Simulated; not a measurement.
HfRu3: energy from the work of forces and stress

```
Hf Ru
1.0
     5.66451    0.00000    0.00000
    -2.83226    4.90561    0.00000
     0.00000    0.00000    4.45928
Hf Ru
2 6
Cartesian
  2.8323 1.6352 1.1148
  0.0000 3.2704 3.3445
  1.3985 0.8074 3.3445
  4.2660 0.8074 3.3445
  2.8323 3.2907 3.3445
  1.4337 4.0982 1.1148
  -1.4337 4.0982 1.1148
  0.0000 1.6149 1.1148
```

Theory: DFT PBE, scalar-relativistic, plane waves, PAW.

Cutoff 420 eV; k points 6×6×8 on the computed 8-atom cell (Γ-centred); Gaussian smearing, width 0.10 eV; no spin polarisation.

At the start the stress (GPa, compression positive, xx yy zz yz xz xy) is -0.63 -0.63 -1.14 0.00 0.00 0.00 and the forces (eV/Å) are Hf1 (0.00, 0.00, 0.00); Hf2 (0.00, 0.00, 0.00); Ru3 (-0.06, -0.04, 0.00); Ru4 (0.06, -0.04, 0.00); Ru5 (0.00, 0.07, 0.00); Ru6 (0.06, 0.04, 0.00); Ru7 (-0.06, 0.04, 0.00); Ru8 (0.00, -0.07, 0.00). Each variant moves atoms by u and then strains the cell by ε, so an atom ends at (r + u)(1 + ε); shears are tensor components, each standing twice in ε. The starting volume is 123.91 Å³.

Variant 1: strain (xx yy zz yz xz xy, %) -5.34 -5.34 3.66 0.00 0.00 0.00, moves (Å) Ru3 (0.033, -0.011, 0.000); Ru4 (-0.007, 0.034, 0.000); Ru5 (-0.026, -0.023, 0.000); Ru6 (-0.007, -0.034, 0.000); Ru7 (0.033, 0.011, 0.000); Ru8 (-0.026, 0.023, 0.000). There the stress is 28.86 28.86 4.48 0.00 0.00 0.00 GPa and the forces (eV/Å) are Hf1 (0.00, 0.00, 0.00); Hf2 (0.00, 0.00, 0.00); Ru3 (-0.54, -0.02, 0.00); Ru4 (0.29, -0.46, 0.00); Ru5 (0.25, 0.48, 0.00); Ru6 (0.29, 0.46, 0.00); Ru7 (-0.54, 0.02, 0.00); Ru8 (0.25, -0.48, 0.00).

Variant 2: strain (xx yy zz yz xz xy, %) 1.93 1.93 10.93 0.00 0.00 0.00, moves (Å) Ru3 (0.030, 0.017, 0.000); Ru4 (-0.030, 0.017, 0.000); Ru5 (0.000, -0.035, 0.000); Ru6 (-0.030, -0.017, 0.000); Ru7 (0.030, -0.017, 0.000); Ru8 (0.000, 0.035, 0.000). There the stress is -20.02 -20.02 -29.82 0.00 0.00 0.00 GPa and the forces (eV/Å) are Hf1 (0.00, 0.00, 0.00); Hf2 (0.00, 0.00, 0.00); Ru3 (-0.27, -0.15, 0.00); Ru4 (0.27, -0.15, 0.00); Ru5 (0.00, 0.31, 0.00); Ru6 (0.27, 0.15, 0.00); Ru7 (-0.27, 0.15, 0.00); Ru8 (0.00, -0.31, 0.00).

Variant 3: strain (xx yy zz yz xz xy, %) -0.55 -0.55 2.45 0.00 0.00 0.00, moves (Å) Ru3 (-0.136, -0.255, 0.000); Ru4 (0.289, 0.010, 0.000); Ru5 (-0.153, 0.245, 0.000); Ru6 (0.289, -0.010, 0.000); Ru7 (-0.136, 0.255, 0.000); Ru8 (-0.153, -0.245, 0.000). There the stress is 22.56 22.56 8.33 0.00 0.00 0.00 GPa and the forces (eV/Å) are Hf1 (0.00, 0.00, 0.00); Hf2 (0.00, 0.00, 0.00); Ru3 (3.31, 3.10, 0.00); Ru4 (-4.34, 1.32, 0.00); Ru5 (1.03, -4.41, 0.00); Ru6 (-4.34, -1.32, 0.00); Ru7 (3.31, -3.10, 0.00); Ru8 (1.03, 4.41, 0.00).

Variant 4: strain (xx yy zz yz xz xy, %) -0.37 -0.37 8.63 0.00 0.00 0.00, moves (Å) Ru3 (-0.030, -0.017, 0.000); Ru4 (0.030, -0.017, 0.000); Ru5 (0.000, 0.035, 0.000); Ru6 (0.030, 0.017, 0.000); Ru7 (-0.030, 0.017, 0.000); Ru8 (0.000, -0.035, 0.000). There the stress is -9.41 -9.41 -23.10 0.00 0.00 0.00 GPa and the forces (eV/Å) are Hf1 (0.00, 0.00, 0.00); Hf2 (0.00, 0.00, 0.00); Ru3 (0.23, 0.13, 0.00); Ru4 (-0.23, 0.13, 0.00); Ru5 (0.00, -0.27, 0.00); Ru6 (-0.23, -0.13, 0.00); Ru7 (0.23, -0.13, 0.00); Ru8 (0.00, 0.27, 0.00).

Problem. Estimate each change of free energy from forces and stresses by the trapezoid rule along the path (r + tu)(1 + tε), t from 0 to 1, and compare with the computed change.

Solution. The derivative of the energy along the path is −F·u(1 + tε) for the atoms and −V σ(1 + tε)⁻¹ : ε for the cell, with F, σ and V taken at t (σ positive in compression; 1 eV/Å³ = 160.2 GPa). Averaging t = 0 and t = 1 gives, in meV per atom:
```
variant work on atoms work on cell sum computed
      1            6.8         137.9  144.8     129.9
      2            5.0         213.0  218.0     249.7
      3          455.4           3.4  458.8     378.7
      4            2.5          96.6   99.1     110.8
```

The rule is exact for a quadratic energy surface and overshoots a term ct³ by c/2, so the difference between the last two columns measures the net anharmonic part along the path (terms of opposite sign can cancel, and the finite basis adds a little): 10 to 21 % here. The largest difference belongs to a path far outside the harmonic range.

Spin–orbit coupling is left out, which can shift energies with elements as heavy as these.

Cost: 5 runs of about 2.8 core-minutes in all, on Arm Neoverse V1 (shared hosts).